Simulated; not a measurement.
Here is the system:

MgSnO₃ (cubic perovskite, Pm-3m), a = b = c = 3.9858 Å, α = β = γ = 90.00°.

This is the PBEsol-relaxed structure.

Question: All from PBEsol (plane waves, PAW), unless another level is named. Predict the Hill bulk and shear moduli.

Answer: 166 and 74.0 GPa.

Question: And the elastic constants (relaxed ions, GPa)?

Answer: C11 = 321, C12 = 89.1, C44 = 54.5.

A made-up cell: these elements were put on the sites of a structure type; neither database checked (COD, Materials Project) lists it. Whether it is the stable phase at ambient conditions was not checked. Symmetry was held in the PBEsol relaxation. At this level the phase is dynamically unstable (imaginary phonons). Scalar-relativistic: spin–orbit coupling is off unless named, which matters more the heavier the elements.

Potentials: the earlier of the program's two PAW sets. The files were generated under PBE; for other functionals the program regenerates the frozen cores, and for LDA and PBEsol the local potential too.
